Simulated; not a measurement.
Input:

Input:
```yaml
crystal:
  lattice:
    - [9.2598038656, 0.0, 0.0]
    - [0.0, 7.6995762743, 0.0]
    - [-1.7385697132, 0.0, 7.8301910215]
  atoms:
    - { symbol: Zn, position: [0.0818373584, 0.7494356051, 0.3946663019] }
    - { symbol: Zn, position: [0.9181626416, 0.2505643949, 0.6053336981] }
    - { symbol: Zn, position: [0.9181626416, 0.2494356051, 0.1053336981] }
    - { symbol: Zn, position: [0.0818373584, 0.7505643949, 0.8946663019] }
    - { symbol: Zn, position: [0.3889885838, 0.1004696231, 0.2228603171] }
    - { symbol: Zn, position: [0.6110114162, 0.8995303769, 0.7771396829] }
    - { symbol: Zn, position: [0.6110114162, 0.6004696231, 0.2771396829] }
    - { symbol: Zn, position: [0.3889885838, 0.3995303769, 0.7228603171] }
    - { symbol: As, position: [0.3850911827, 0.4238469619, 0.2193123911] }
    - { symbol: As, position: [0.6149088173, 0.5761530381, 0.7806876089] }
    - { symbol: As, position: [0.6149088173, 0.9238469619, 0.2806876089] }
    - { symbol: As, position: [0.3850911827, 0.0761530381, 0.7193123911] }
    - { symbol: As, position: [0.2376210468, 0.0128442173, 0.4327416002] }
    - { symbol: As, position: [0.7623789532, 0.9871557827, 0.5672583998] }
    - { symbol: As, position: [0.7623789532, 0.5128442173, 0.0672583998] }
    - { symbol: As, position: [0.2376210468, 0.4871557827, 0.9327416002] }
    - { symbol: As, position: [0.2433127266, 0.4916416982, 0.4362009992] }
    - { symbol: As, position: [0.7566872734, 0.5083583018, 0.5637990008] }
    - { symbol: As, position: [0.7566872734, 0.9916416982, 0.0637990008] }
    - { symbol: As, position: [0.2433127266, 0.0083583018, 0.9362009992] }
    - { symbol: As, position: [0.066746594, 0.2557375558, 0.3923458925] }
    - { symbol: As, position: [0.933253406, 0.7442624442, 0.6076541075] }
    - { symbol: As, position: [0.933253406, 0.7557375558, 0.1076541075] }
    - { symbol: As, position: [0.066746594, 0.2442624442, 0.8923458925] }
kpoints:
  mp_grid: { grid: [3, 4, 4] }
hamiltonian:
  xc: r2scan
  pseudopotentials: { kind: paw }
scf:
  occupations: { method: gaussian, width: 0.01 }
relax:
  f_tol: 0.01
  max_steps: 60
  cell: { stress_tol: 0.008 }
output: { eigenvalues: true }
```

Output (shortened):

```
Pseudopotential: Zn, paw, valence charge 12
Pseudopotential: As, paw, valence charge 15
Functional definition: r2SCAN
Crystal: 24 atoms, lattice volume = 558.266 Å³
Basis set: ecut = 500 eV, 14187 PW (Γ), exchange–correlation on 288×240×240 points (64 copies of the dense FFT grid, shifted against one another)
Bands: 202, of which v1, the nominal top of the filled ones, is band 168 counted from 1 (167 counted from 0)
Symmetry: 4 space group operations
Space group: P21/c (ITA 14), of the structure as read, at distance tolerance 8.2e-5 Å
k-points: 21 of 48
SCF 1 converged in 10 iterations: F = -104444.009145 eV  dr2 = 3.58e-8
relax step   1: F+E_penalty+E_count = -104444.00914458 eV  Δ(F+E_penalty+E_count) = +0.000e0 eV  max|allowed force component| = 1.633e-2 eV/Å  Δτ_max = 0.0000 Å  P = -0.018 GPa  Ω = 558.266 Å³  (10 SCF iters, dr2 threshold 1.00e-7 eV, accepted)
Crystal: 24 atoms, lattice volume = 558.116 Å³
Basis set: ecut = 500 eV, 14163 PW (Γ), exchange–correlation on 288×240×240 points (64 copies of the dense FFT grid, shifted against one another)
SCF 2 converged in 7 iterations: F = -104444.009244 eV  dr2 = 6.97e-9
relax step   2: F+E_penalty+E_count = -104444.00924357 eV  Δ(F+E_penalty+E_count) = -9.899e-5 eV  max|allowed force component| = 2.398e-2 eV/Å  Δτ_max = 0.0046 Å  P = -0.010 GPa  Ω = 558.116 Å³  energy of the carried Pulay correction = +2.233e-5 eV  (7 SCF …
Crystal: 24 atoms, lattice volume = 558.017 Å³
Basis set: ecut = 500 eV, 14171 PW (Γ), exchange–correlation on 288×240×240 points (64 copies of the dense FFT grid, shifted against one another)
SCF 3 converged in 6 iterations: F = -104444.009692 eV  dr2 = 3.10e-8
relax step   3: F+E_penalty+E_count = -104444.00969172 eV  Δ(F+E_penalty+E_count) = -4.482e-4 eV  max|allowed force component| = 4.283e-3 eV/Å  Δτ_max = 0.0018 Å  P = -0.001 GPa  Ω = 558.017 Å³  energy of the carried Pulay correction = +3.699e-5 eV  (6 SCF …
Crystal: 24 atoms, lattice volume = 558.017 Å³
SCF 4 converged in 7 iterations: F = -104444.009647 eV  dr2 = 1.12e-12
relax step   4: F+E_penalty+E_count = -104444.00964705 eV  Δ(F+E_penalty+E_count) = +4.467e-5 eV  max|allowed force component| = 4.270e-3 eV/Å  Δτ_max = 0.0000 Å  P = -0.001 GPa  Ω = 558.017 Å³  stress off target by 2.71e-3 GPa  SCF on the basis re-selected …
SCF converged after 7 iterations
Free energy (F): -104444.009647 eV
Harris-Foulkes:  -104444.009647 eV  (|F-HF|=2.91e-11)
Internal energy: -104444.009647 eV  (E = F + TS)
E sigma→0 (E₀):  -104444.009647 eV
Fermi energy:    7.992957 eV
--- Per-component energies (eV) ---
  E_band       = -4365.138188
  E_kinetic    = 2690.305275
  E_local      = -47112.212060  (includes V_loc(G=0)·N_el)
  E_nonlocal   = -5793.383640
  E_hartree    = 23635.943580
  E_xc         = -2179.606670
  E_vxc        = -1782.100605  (∫ρ·V_xc dr)
  E_paw        = -44347.807452  (= ΣΔE_a)
  E_vpaw       = 264.669103  (= ΣTr[D̂ρ^β])
  E_aug_tail   = -0.000524  (compensation charges beyond the density's cutoff)
  E_vtau       = 95.697072  (kinetic-family band-sum trace: ∫τ·v_τ [+ j·A + Jᵃ·Aᵃ] dr)
  E_ewald      = -31312.468682
  E_core_change = -24.779474  (= ΣΔE_core)
  E_smearing   =  0.000000  (= −TS)
  E_closure    = 0.000000  (closes the sum)
  Σ components = -104444.009647   (vs F -104444.009647, Δ=0.00e0)
--- Forces (eV/Å), atoms counted from 1 ---
  atom   1  Zn     0.00101952    -0.00219266    -0.00090078
  atom   2  Zn    -0.00101952     0.00219266     0.00090078
  atom   3  Zn    -0.00101952    -0.00219266     0.00090078
  atom   4  Zn     0.00101952     0.00219266    -0.00090078
  atom   5  Zn    -0.00257190    -0.00268505     0.00312160
  atom   6  Zn     0.00257190     0.00268505    -0.00312160
  atom   7  Zn     0.00257190    -0.00268505    -0.00312160
  atom   8  Zn    -0.00257190     0.00268505     0.00312160
  atom   9  As    -0.00112976     0.00045528    -0.00114206
  atom  10  As     0.00112976    -0.00045528     0.00114206
  atom  11  As     0.00112976     0.00045528     0.00114206
  atom  12  As    -0.00112976    -0.00045528    -0.00114206
  atom  13  As    -0.00072024     0.00068590    -0.00156149
  atom  14  As     0.00072024    -0.00068590     0.00156149
  atom  15  As     0.00072024     0.00068590     0.00156149
  atom  16  As    -0.00072024    -0.00068590    -0.00156149
  atom  17  As    -0.00132812     0.00262460     0.00043878
  atom  18  As     0.00132812    -0.00262460    -0.00043878
  atom  19  As     0.00132812     0.00262460    -0.00043878
  atom  20  As    -0.00132812    -0.00262460     0.00043878
  atom  21  As     0.00426992     0.00050913     0.00076845
  atom  22  As    -0.00426992    -0.00050913    -0.00076845
  atom  23  As    -0.00426992     0.00050913    -0.00076845
  atom  24  As     0.00426992    -0.00050913     0.00076845
  max |Σ_I F_I| component: 8.67e-19 eV/Å
--- Stress (GPa, compression-positive) ---
       -0.002422       0.000000       0.001064
        0.000000      -0.000976       0.000000
        0.001064       0.000000       0.001233
  P = ⅓ Tr σ = -0.0007 GPa (-0.007 kbar)
--- Band table (eV; the first three rows and the last of 21) ---
  k-point 0: bands = ["-28.8414", "-28.8411", "-28.8382", "-28.8379", "-28.8122", "-28.8121", "-28.8092", "-28.8090", "-28.7737", "-28.7735", "-28.7667", "-28.7667", "-28.7530", "-28.7530", "-28.7468", "-28.7468", "-28.7376", "-28.7375", "-28.7291", …
  k-point 1: bands = ["-28.8410", "-28.8408", "-28.8387", "-28.8386", "-28.8116", "-28.8115", "-28.8095", "-28.8093", "-28.7728", "-28.7726", "-28.7678", "-28.7678", "-28.7526", "-28.7525", "-28.7488", "-28.7487", "-28.7350", "-28.7348", "-28.7296", …
  k-point 2: bands = ["-28.8399", "-28.8399", "-28.8398", "-28.8398", "-28.8105", "-28.8105", "-28.8103", "-28.8103", "-28.7704", "-28.7704", "-28.7703", "-28.7703", "-28.7513", "-28.7513", "-28.7511", "-28.7511", "-28.7315", "-28.7315", "-28.7314", …
  k-point 20: bands = ["-28.8409", "-28.8409", "-28.8386", "-28.8386", "-28.8116", "-28.8116", "-28.8094", "-28.8094", "-28.7727", "-28.7727", "-28.7678", "-28.7678", "-28.7526", "-28.7526", "-28.7488", "-28.7488", "-28.7349", "-28.7349", "-28.7296", …
--- Relaxed structure (3 steps of the walk, 3 accepted, 1 SCFs on fresh bases) ---
  F+E_penalty+E_count = -104444.00964705 eV   max|allowed force component| = 4.270e-3 eV/Å   (the final SCF, on the basis selected at the relaxed cell)
  cell:  # Å, volume = 558.0173 Å³
    - [9.26974402244874, 0.0, 0.00411183154545444]
    - [0.0, 7.692307343371357, 0.0]
    - [-1.736959012690147, 0.0, 7.824930871636306]
  atoms:
    - { symbol: Zn, position: [0.08184684224861284, 0.749362211938328, 0.3946000578800522] }
    - { symbol: Zn, position: [0.9181531577513872, 0.25063778806167175, 0.6053999421199481] }
    - { symbol: Zn, position: [0.9181531577513873, 0.24936221193832814, 0.1053999421199479] }
    - { symbol: Zn, position: [0.08184684224861283, 0.7506377880616718, 0.8946000578800523] }
    - { symbol: Zn, position: [0.3888867513853896, 0.10039999020535231, 0.2230778051188385] }
    - { symbol: Zn, position: [0.6111132486146102, 0.8996000097946475, 0.7769221948811615] }
    - { symbol: Zn, position: [0.6111132486146102, 0.6003999902053522, 0.2769221948811616] }
    - { symbol: Zn, position: [0.3888867513853896, 0.3996000097946476, 0.7230778051188386] }
    - { symbol: As, position: [0.3852546879376638, 0.4241831999451003, 0.21935802852505948] }
    - { symbol: As, position: [0.614745312062336, 0.5758168000548997, 0.7806419714749406] }
    - { symbol: As, position: [0.614745312062336, 0.9241831999451, 0.28064197147494063] }
    - { symbol: As, position: [0.3852546879376638, 0.07581680005489969, 0.7193580285250596] }
    - { symbol: As, position: [0.23763320250752296, 0.012849556739227865, 0.4327910203292011] }
    - { symbol: As, position: [0.7623667974924772, 0.987150443260772, 0.5672089796707992] }
    - { symbol: As, position: [0.7623667974924772, 0.5128495567392277, 0.06720897967079903] }
    - { symbol: As, position: [0.23763320250752296, 0.48715044326077206, 0.9327910203292009] }
    - { symbol: As, position: [0.24340705727922146, 0.4917737110155258, 0.43635573551527435] }
    - { symbol: As, position: [0.7565929427207787, 0.508226288984474, 0.5636442644847257] }
    - { symbol: As, position: [0.7565929427207786, 0.9917737110155259, 0.06364426448472564] }
    - { symbol: As, position: [0.24340705727922152, 0.008226288984474084, 0.9363557355152745] }
    - { symbol: As, position: [0.066824289671781, 0.2558488462299121, 0.39241642184989944] }
    - { symbol: As, position: [0.9331757103282189, 0.7441511537700878, 0.6075835781501008] }
    - { symbol: As, position: [0.9331757103282189, 0.755848846229912, 0.10758357815010063] }
    - { symbol: As, position: [0.06682428967178099, 0.24415115377008786, 0.8924164218498994] }
```

Cost: about 18 core-minutes (a rough figure) on shared cores.

Space group P2_1/c. The first step of the workflow began from a Materials Project structure, measured or hypothetical; the Crystallography Open Database files this formula in space group No. 14, but the cells were not matched. Its standing as an ambient phase is unchecked. The cell was relaxed with r²SCAN under the symmetry of its start; whether a distortion lowers the energy is not shown. Spin–orbit coupling is left out wherever it is not named.

Potentials: the later of the program's two PAW sets.

The program is a plane-wave DFT code.
